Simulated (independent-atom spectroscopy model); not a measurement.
# X-ray reflectivity of AlN / Sn / InP

Calculated: specular X-ray reflectivity by Parratt recursion with Névot-Croce roughness and Henke factors; no beam divergence or background; θ is the grazing angle of incidence, not 2θ. Photon energy 17479.3 eV; layers from the top.

```
layer  density (g/cm³)  thickness (nm)  roughness of its top (nm)
  AlN             2.78            3.06                       0.33
   Sn             6.91            3.45                       0.18
  InP             4.81       substrate                       0.54
```

(θ (°), log₁₀ R): (0.100, -0.01), (0.150, -0.55), (0.200, -1.29), (0.250, -1.93), (0.300, -2.64), (0.350, -3.30), (0.400, -3.36), (0.450, -3.33), (0.500, -3.43), (0.550, -3.62), (0.600, -3.80), (0.650, -3.89), (0.700, -3.94), (0.750, -4.02), (0.800, -4.19), (0.850, -4.45), (0.900, -4.83), (0.950, -5.33), (1.000, -5.72), (1.050, -5.64), (1.100, -5.47), (1.150, -5.37), (1.200, -5.31), (1.250, -5.29), (1.300, -5.30), (1.350, -5.36), (1.400, -5.47), (1.450, -5.64), (1.500, -5.85), (1.550, -6.09), (1.600, -6.34), (1.650, -6.52), (1.700, -6.56), (1.750, -6.51), (1.800, -6.45), (1.850, -6.41), (1.900, -6.41), (1.950, -6.45), (2.000, -6.51), (2.050, -6.61)

The reflectivity stays below one half from 0.15° on. Away from its ends the grid shows 3 minima deeper than 0.02 in log₁₀ R, and log₁₀ R is -6.6 at 2.05°.
